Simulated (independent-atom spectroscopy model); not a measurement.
**X-ray reflectivity of BN / GaAs / MgO**

Calculated: specular X-ray reflectivity by Parratt recursion with Névot-Croce roughness and Henke factors; no beam divergence or background; θ is the grazing angle of incidence, not 2θ. Photon energy 17479.3 eV; layers from the top.

```csv
layer,density (g/cm³),thickness (nm),roughness of its top (nm)
BN,2.05,45.1,0.24
GaAs,5.32,28.8,0.43
MgO,3.58,substrate,0.23
```

```
θ (°)  log₁₀ R
 0.06     0.00
 0.07     0.00
 0.08     0.00
 0.09     0.00
  0.1    -0.04
 0.11    -0.03
 0.12    -0.11
 0.13    -0.11
 0.14    -0.19
 0.15    -0.65
 0.16    -1.00
 0.17    -1.01
 0.18    -1.45
 0.19    -1.64
  0.2    -1.68
 0.21    -1.76
 0.22    -2.11
 0.23    -2.13
 0.24    -1.84
 0.25    -2.25
 0.26    -2.94
 0.27    -3.41
 0.28    -2.26
 0.29    -2.17
  0.3    -2.89
 0.31    -3.56
 0.32    -3.03
 0.33    -2.66
 0.34    -2.68
 0.35    -3.42
 0.36    -2.93
 0.37    -2.85
 0.38    -3.25
 0.39    -3.64
  0.4    -4.10
 0.41    -3.00
 0.42    -2.93
 0.43    -3.68
 0.44    -4.39
 0.45    -3.79
 0.46    -3.38
 0.47    -3.29
 0.48    -4.00
 0.49    -3.66
  0.5    -3.42
 0.51    -3.79
 0.52    -4.16
 0.53    -5.52
 0.54    -3.76
 0.55    -3.44
 0.56    -3.89
 0.57    -5.37
 0.58    -4.30
 0.59    -4.09
  0.6    -3.81
 0.61    -4.18
 0.62    -4.52
 0.63    -3.87
 0.64    -4.06
 0.65    -4.66
```

The reflectivity stays below one half from 0.15° on. Away from its ends the grid shows 10 minima deeper than 0.02 in log₁₀ R, and log₁₀ R is -4.7 at 0.65°. Above the critical angle this step would barely resolve the fastest fringes.
